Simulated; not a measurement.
## Fields on a plane of Nb3Au (A15, Cr3Si type)

```
CELL_PARAMETERS angstrom
      5.13905     0.00000     0.00000
      0.00000     5.13905     0.00000
      0.00000     0.00000     5.13905
ATOMIC_POSITIONS crystal
  Nb 0.50000 0.25000 0.00000
  Nb 0.50000 0.75000 0.00000
  Nb 0.25000 0.00000 0.50000
  Nb 0.75000 0.00000 0.50000
  Nb 0.00000 0.50000 0.25000
  Nb 0.00000 0.50000 0.75000
  Au 0.50000 0.50000 0.50000
  Au 0.00000 0.00000 0.00000
```

The slice is a {100} plane (indices of the conventional cell) through the point (0.500, 0.500, 0.500) (fractional), spanned by u = [100] and v = [010] in vectors of this cell: u (5.14 Å) and v (5.14 Å, at 90° to u). It covers one period; positions are fractions (u, v).

Atoms on it: Nb at (0.75, 0.50); Nb at (0.25, 0.50); Au at (0.00, 0.00).

The numbers are results of LDA (plane waves to 420 eV, PAW, scalar-relativistic), not measurements. k mesh 9×9×9. Inside the PAW spheres the values are not all-electron values, and peaks at nuclei hang on which shells count as valence. Nb3Au is run without spin polarisation. Nb3Au was relaxed with its symmetry unable to fall. Spin-orbit coupling is left out, though Au is heavy.

| v \ u | 0.00 | 0.11 | 0.21 | 0.32 | 0.43 | 0.54 | 0.64 | 0.75 | 0.86 | 0.96 |
|---|---|---|---|---|---|---|---|---|---|---|
| 0.96 | 1.1 | 0.8 | -0.2 | -0.6 | -0.4 | -0.4 | -0.6 | -0.4 | 0.5 | 1.1 |
| 0.86 | 0.5 | 0.1 | -0.5 | -0.7 | -0.6 | -0.5 | -0.6 | -0.6 | -0.1 | 0.5 |
| 0.75 | -0.4 | -0.5 | -0.6 | -0.6 | -0.6 | -0.6 | -0.6 | -0.6 | -0.5 | -0.4 |
| 0.64 | -0.5 | -0.3 | 0.3 | 0.1 | -0.4 | -0.5 | -0.1 | 0.3 | -0.1 | -0.5 |
| 0.54 | -0.3 | 0.3 | 0.7 | 0.7 | 0.0 | -0.3 | 0.6 | 0.7 | 0.6 | -0.3 |
| 0.43 | -0.4 | 0.2 | 0.7 | 0.6 | -0.1 | -0.3 | 0.4 | 0.7 | 0.5 | -0.3 |
| 0.32 | -0.6 | -0.5 | -0.1 | -0.2 | -0.5 | -0.6 | -0.3 | -0.1 | -0.3 | -0.6 |
| 0.21 | -0.2 | -0.4 | -0.6 | -0.7 | -0.6 | -0.6 | -0.7 | -0.6 | -0.5 | -0.2 |
| 0.11 | 0.8 | 0.4 | -0.4 | -0.6 | -0.5 | -0.5 | -0.6 | -0.5 | 0.1 | 0.8 |
| 0.00 | 1.2 | 0.8 | -0.2 | -0.6 | -0.4 | -0.3 | -0.5 | -0.4 | 0.5 | 1.1 |

Values: log₁₀ of the valence density in e/Å³. The scale is logarithmic, as a density can span decades between atoms and voids.

```tsv
v \ u	0.00	0.11	0.21	0.32	0.43	0.54	0.64	0.75	0.86	0.96
0.93	x	0.52	0.32	0.33	0.29	0.30	0.29	0.35	0.43	x
0.86	0.47	0.39	0.34	0.39	0.38	0.39	0.38	0.37	0.34	0.46
0.79	0.32	0.33	0.29	0.32	0.50	0.54	0.37	0.27	0.33	0.32
0.71	0.35	0.21	0.16	0.16	0.38	0.50	0.18	0.17	0.16	0.33
0.64	0.26	0.22	0.67	0.55	0.24	0.33	0.38	0.70	0.37	0.23
0.57	0.27	0.58	x	0.74	0.37	0.29	0.73	x	0.73	0.26
0.50	0.29	0.71	x	x	0.49	0.32	0.76	x	0.76	0.32
0.43	0.27	0.58	x	0.74	0.37	0.29	0.73	x	0.73	0.26
0.36	0.26	0.22	0.67	0.55	0.24	0.33	0.38	0.70	0.37	0.23
0.29	0.35	0.21	0.16	0.16	0.38	0.50	0.18	0.17	0.16	0.33
0.21	0.32	0.33	0.29	0.32	0.50	0.54	0.37	0.27	0.33	0.32
0.14	0.47	0.39	0.34	0.39	0.38	0.39	0.38	0.37	0.34	0.46
0.07	x	0.52	0.32	0.33	0.29	0.30	0.29	0.35	0.43	x
0.00	x	0.56	0.32	0.30	0.27	0.29	0.26	0.34	0.47	x
```

Values: electron localisation function (ELF). Points within 0.5 Å of a nucleus are blanked (x), as the pseudised field means little there.

* **Density on the Nb–Nb line (2.57 Å) at its midpoint**: 0.49 e/Å³
* **ELF at that point**: 0.29
